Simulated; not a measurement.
Input:

YPO4:
Space group I4₁/amd, origin choice 1 (No. 141); a = 6.904 Å, b = 6.904 Å, c = 6.025 Å, α = 90.00°, β = 90.00°, γ = 90.00°

```tsv
atom	site	symmetry	x	y	z
Y	4a	-4m2	0.0000	0.0000	0.0000
P	4b	-4m2	0.0000	0.0000	0.5000
O	16h	.m.	0.3254	0.0000	0.0907
```
(The calculation used a cell of 12 atoms; values per cell refer to that cell.)

This is the r²SCAN-relaxed structure.

All from the unnamed program at the r²SCAN level (PAW), unless another level is named. Give the Bader charges.

Y +2.35, P +3.88, O -1.56 e.

Space group I4_1/amd. The first step of the workflow began from a Materials Project structure, measured or hypothetical; the Crystallography Open Database files this formula in space group No. 141, but the cells were not matched. Whether it is the stable phase at ambient conditions was not checked. The cell was relaxed with r²SCAN under the symmetry of its start; whether a distortion lowers the energy is not shown. The run is not spin-polarised.

Potentials: the later of the program's two PAW sets.
